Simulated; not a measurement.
An input:

Input:
```yaml
crystal:
  lattice:
    - [1.4926163164, 0.8617624321, 5.7483020615]
    - [-1.4926163164, 0.8617624321, 5.7483020615]
    - [0.0, -1.7235248642, 5.7483020615]
  atoms:
    - { symbol: Ir, position: [0.5, 0.5, 0.5] }
    - { symbol: Ni, position: [0.0, 0.0, 0.0] }
    - { symbol: N, position: [0.8966964717, 0.8966964717, 0.8966964717] }
    - { symbol: N, position: [0.1033035283, 0.1033035283, 0.1033035283] }
kpoints:
  mp_grid: { grid: [16, 16, 16] }
basis: { xc_grid: 2 }
hamiltonian:
  xc: pbesol
  pseudopotentials: { paw: { folder: ./paw }, kind: paw }
scf:
  occupations: { method: gaussian, width: 0.05 }
relax:
  f_tol: 0.002
  max_steps: 60
  cell: { stress_tol: 0.03 }
output: { eigenvalues: true }
```

Q: How many symmetry operations and irreducible k-points will the run report?

A: 12 operations, 417 of 4096 k-points.

Q: With a cutoff of 420 eV, how many plane waves at Γ?

A: 823.

It took very roughly 100 core-seconds on shared server cores.

Space group R-3m. The start of the workflow was typed in or built on a structure type; neither database checked (COD, Materials Project) lists it. Whether it is the stable phase at ambient conditions was not checked. The PBEsol relaxation kept the symmetry of its start; whether a distortion lowers the energy is not shown. No spin polarisation was allowed. Its formation energy is positive at this level, so the cell may be metastable or incomplete. Scalar-relativistic: spin–orbit coupling is off unless named, which matters more the heavier the elements.

Potentials: the earlier of the program's two PAW sets. The files were generated under PBE; for other functionals the program regenerates the frozen cores, and for LDA and PBEsol the local potential too.

The program is a plane-wave DFT code.
